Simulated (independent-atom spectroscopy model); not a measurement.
YAl₃Ag: ion backscattering

Material: YAl₃Ag, density 4.628 g/cm³ (from a DFT-relaxed cell). Simulated ion backscattering from a thin film (Rutherford cross sections with L'Ecuyer screening, mean atomic weights, no energy loss or resonances); ideal resolution, and atoms about as light as the ion give no peak.

Input settings:

```yaml
task: "rbs"
elements: ["Y", "Al", "Ag"]
counts: [1, 3, 1]
density: 4.628   # g/cm^3
ion: "He"
ion_energy: 1.5   # MeV
scattering_angle: 150   # deg
```

Conditions: 1.5 MeV ⁴He ions, scattering angle 150°.

```csv
energy (keV),assignment,relative intensity,kinematic factor,cross section (b/sr)
859,Al,22.3,0.5724,0.429
1268,Y,68.9,0.8452,3.98
1306,Ag,100.0,0.8706,5.77
```

Task: How do the shares of the listed intensity compare with the atomic fractions?

Result: Ag: 52.3 % of the intensity, 20.0 % of the atoms; Y: 36.0 % of the intensity, 20.0 % of the atoms; Al: 11.7 % of the intensity, 60.0 % of the atoms. The Rutherford cross section grows roughly as Z².
